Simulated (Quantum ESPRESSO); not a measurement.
Field gradients of Na₂BrCl from a PBE PAW density (pw.x of a modified build of Quantum ESPRESSO, JTH datasets) with the all-electron reconstruction of Petrilli and co-workers, 30 Ha, k-mesh 7×7×7 through Γ:

```
Na2BrCl
1.0
    2.03603     1.17550     6.65812
   -2.03603     1.17550     6.65812
    0.00000    -2.35100     6.65812
Na Br Cl
2 1 1
Direct
  0.25419   0.25419   0.25419
  0.74581   0.74581   0.74581
  0.50000   0.50000   0.50000
  0.00000   0.00000   0.00000
```
The geometry is a computed Materials Project entry, not a measured one. It is Na2BrCl in R-3m; whether this form has been observed was not checked. Stability against distortions was not tested.

Vzz is the sum of three terms, each taken along its main axis: the smooth valence density, the ions (nucleus and frozen core) with the augmentation charges of all other spheres, and the all-electron minus smooth density in the atom's own sphere. The split hangs on the datasets.  Cores are frozen. Against all-electron runs on small test molecules, this scheme's |Vzz| missed by −5 % on Br, −3 to −9 % on Cl.

```tsv
site	smooth valence density	ions and other spheres	own sphere	Vzz (a.u.)
Br (atom 3)	-0.013	0.018	(withheld)	(withheld)
Cl (atom 4)	0.013	-0.019	(withheld)	(withheld)
```

Q: Fill in the missing entries.

A: 
- Br (atom 3), own sphere: 0.224
- Br (atom 3), Vzz (a.u.): 0.229
- Cl (atom 4), own sphere: -0.089
- Cl (atom 4), Vzz (a.u.): -0.095
